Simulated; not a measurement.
SrBiIO2:
```cif
data_Bi4I4O8Sr4
_chemical_formula_sum 'Sr4 Bi4 I4 O8'
_space_group_name_H-M_alt 'Cmcm'
_space_group_IT_number 63
_space_group_name_Hall '-C 2c 2'
_cell_length_a 5.90532
_cell_length_b 13.70230
_cell_length_c 5.76482
_cell_angle_alpha 90.000
_cell_angle_beta 90.000
_cell_angle_gamma 90.000
loop_
_space_group_symop_operation_xyz
  'x, y, z'
  '-x, -y, -z'
  '-x, -y, z+1/2'
  'x, y, -z+1/2'
  'x, -y, -z'
  '-x, y, z'
  '-x, y, -z+1/2'
  'x, -y, z+1/2'
  'x+1/2, y+1/2, z'
  '-x+1/2, -y+1/2, -z'
  '-x+1/2, -y+1/2, z+1/2'
  'x+1/2, y+1/2, -z+1/2'
  'x+1/2, -y+1/2, -z'
  '-x+1/2, y+1/2, z'
  '-x+1/2, y+1/2, -z+1/2'
  'x+1/2, -y+1/2, z+1/2'
loop_
_atom_site_label
_atom_site_type_symbol
_atom_site_symmetry_multiplicity
_atom_site_Wyckoff_symbol
_atom_site_fract_x
_atom_site_fract_y
_atom_site_fract_z
_atom_site_occupancy
Sr1 Sr 4 c 0.00000 0.09298 0.25000 1
Bi1 Bi 4 c 0.00000 0.42701 0.25000 1
I1 I 4 c 0.00000 0.24419 0.75000 1
O1 O 8 e 0.26996 0.00000 0.00000 1
```
(The calculation used a cell of 10 atoms; values per cell refer to that cell.)

This is the r²SCAN-relaxed structure.

**Question.** All from DFT-r²SCAN with PAW potentials, unless another level is named. Give the Bader charges.

**Answer.** Sr +1.61, Bi +1.79, I -0.77, O -1.32 e.

The first step of the workflow began from a Materials Project structure, measured or hypothetical; the Crystallography Open Database files this formula in space group No. 63, but the cells were not matched. Whether it is the stable phase at ambient conditions was not checked. The cell was relaxed with r²SCAN under the symmetry of its start; its stability against distortions is not shown here. Scalar-relativistic: spin–orbit coupling is off unless named, which matters more the heavier the elements.

Potentials: the later of the program's two PAW sets.
